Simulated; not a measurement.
**RaIr3 in the AuCu3-type structure**

Method: PBE, scalar-relativistic; no spin polarisation; PAW, 600 eV, 8×8×8 k-mesh, Gaussian smearing of 0.05 eV. The datasets are the program's generated set soft_2.

```
Ra Ir
1.0
     4.54244    0.00000    0.00000
     0.00000    4.54244    0.00000
     0.00000    0.00000    4.54244
Ra Ir
1 3
Direct
  0.00000 0.00000 0.00000
  0.00000 0.50000 0.50000
  0.50000 0.50000 0.00000
  0.50000 0.00000 0.50000
```

This is a trial structure made by placing the elements on a prototype's sites, so it needn't be the stable form.

At this volume the pressure is -14.4 GPa, so the search was stopped short, and this level's equilibrium lies at a smaller volume.

Path: Γ–X–M–Γ–R–X | R–M, with Γ = (0.000, 0.000, 0.000), X = (0.000, 0.500, 0.000), M = (0.500, 0.500, 0.000), R = (0.500, 0.500, 0.500) in reciprocal vectors of the calculation's cell.

Task: Is it a metal or an insulator, and if it has a gap, where are the band edges on this path?

Result: A metal: bands cross the Fermi level.

Bands as a text map, energy in eV from the Fermi level (dashes), each leg drawn with the same width:
```
  2.86 |            *              * *               
  2.57 |         *     *   *   ***********  ***      
  2.29 |          **********      *            ******
  2.00 |  *                           *              
  1.71 |                        *                *   
  1.43 |   *                     *                   
  1.14 |                  *            *          *  
  0.86 |*********          *********      **         
  0.57 |*** *    *   *** ******    *******  ****   **
  0.29 |   ****** ***   ****   *    * * *  *** **    
  0.00 |******---****---********--**-*-*-**---*-***--
 -0.29 |   ****************     **     * ***     ****
 -0.57 |    *** ***********     *********** *********
 -0.86 |****   *  ** ** ************ ***** * ********
 -1.14 |  *** **** ******         ****** ********** *
 -1.43 |     *************        ** ***  **  *******
 -1.71 |      *  * **  ***       ********** *******  
 -2.00 |     ******   * ***     * *   ******   **  **
 -2.29 |    * *   **** ***     * * ***   *  ***      
 -2.57 |   ********* *******   **       * **      ***
 -2.86 |******* **   ***  ********      ***      * **
 -3.14 |  **   *  ***      ** *        *   *    * *  
 -3.43 |**     ***      *   **    *   ******   ***   
 -3.71 |      *                  ******     ****     
 -4.00 |                 *                           
 -4.29 |     *                  *                    
 -4.57 |    *             *                          
 -4.86 |                       *                     
        Γ      X      M      Γ      R      XR       M
```

The calculation's cell holds 71 valence electrons, an odd number. Without magnetic order each band takes two, so one stays part-filled and the crystal must be a metal. (Only strong correlation, outside this picture, could make a Mott insulator of it.)

These numbers lack spin–orbit coupling.

Run time: the PBE single point behind this (4 atoms in its input) took 54 s of wall time on 2 threads (processor not recorded). The program was a development build.
